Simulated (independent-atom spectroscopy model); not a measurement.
# Simulated characterisation of Zn₃Cr₈FeSe₁₆

Density 5.421 g/cm³ (from a DFT-relaxed cell); formula mass 1930 g/mol; mass fractions Zn 10.2 %, Cr 21.5 %, Fe 2.9 %, Se 65.4 %.

**Photoelectron survey.** Peak areas are calculated for a homogeneous solid (computed cross sections, dipole angular factors, TPP-2M paths, tabulated binding energies of the elements, no chemical shifts). The TPP-2M gap parameter is set to 0, which shortens the paths if the solid is an insulator. Listed are full shells bound by more than 14 eV, with kinetic energy above 150 eV and area above 1 % of the strongest (a doublet is listed only if both partners pass the cuts on binding and kinetic energy, and then whole if its stronger partner passes 1 %); Auger lines and the 2s levels of N, O and F are left out, and shallow levels are bands in real solids.

Conditions: photon energy 1486.7 eV, 90° between source and analyser.

Peaks as binding energy (eV) (assignment, relative intensity): 42.2 (Cr 3p, 20.2), 52.7 (Fe 3p, 3.6), 54.6 (Se 3d5/2, 43.3), 55.5 (Se 3d3/2, 29.9), 74.1 (Cr 3s, 11.2), 88.6 (Zn 3p3/2, 12.1), 91.3 (Fe 3s, 1.7), 91.4 (Zn 3p1/2, 6.3), 139.8 (Zn 3s, 7.1), 160.7 (Se 3p3/2, 100.0), 166.5 (Se 3p1/2, 51.5), 229.6 (Se 3s, 49.5), 574.1 (Cr 2p3/2, 93.1), 583.8 (Cr 2p1/2, 47.7), 696.0 (Cr 2s, 48.3), 706.8 (Fe 2p3/2, 14.3), 719.9 (Fe 2p1/2, 7.3), 844.6 (Fe 2s, 6.0), 1021.8 (Zn 2p3/2, 53.0), 1044.9 (Zn 2p1/2, 26.3), 1196.2 (Zn 2s, 13.5).

**Core-loss edges.** Calculated core-loss signals from Born partial cross sections, each subshell integrated from its own tabulated edge; fine structure, white lines and giant resonances are missing. Listed are K, p, d and f edges from 35 to 3200 eV; where a pair is split by more than 0.35 of the window only the lower edge is given, and overlap of windows is ignored.

Conditions: 80 keV beam, collection semi-angle 10 mrad, window 200 eV.

| edge (eV) | assignment | relative intensity | cross section (b) |
| --- | --- | --- | --- |
| 42 | Cr M2,3 | 17.2 | 98400 |
| 53 | Fe M2,3 | 1.3 | 59900 |
| 55 | Se M4,5 | 100.0 | 286000 |
| 89 | Zn M2,3 | 2.2 | 33000 |
| 161 | Se M2,3 | 6.1 | 17300 |
| 574 | Cr L2,3 | 1.1 | 6220 |
| 707 | Fe L2,3 | 0.076 | 3470 |
| 1022 | Zn L2,3 | 0.083 | 1270 |
| 1434 | Se L2,3 | 0.15 | 424 |
